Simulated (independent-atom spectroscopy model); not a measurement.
Rb₂S₅: X-ray fluorescence

Material: Rb₂S₅, density 2.622 g/cm³ (from a DFT-relaxed cell). Calculated with the Sherman equation for a thick sample under monochromatic light: primary fluorescence only, ideal detector. Only a fixed set of main lines is modelled (Kα, Kβ; from Sc Lℓ, Lη, Lα, Lβ1-4,6,15, Lγ1-3; from Gd Mα and Mβ, which are rough), and Siegbahn partners within 80 eV are merged at their weighted mean. Lines under 1 keV or 0.3 % are left out.

Conditions: 17.479 keV photons, incidence 30°, take-off 60° from the surface.

```csv
energy (keV),assignment,relative intensity,depth (μm)
1.694,"Rb Lα1,2",0.43,3.9
13.375,"Rb Kα1,2",100.0,31
14.958,"Rb Kβ1,3",16.5,33
15.185,Rb Kβ2,1.9,33
```

The depth is the 1/e sampling depth of each line in this geometry.

No peak is listed for S: its lines are not excited, lie outside the range or fall under the cut.
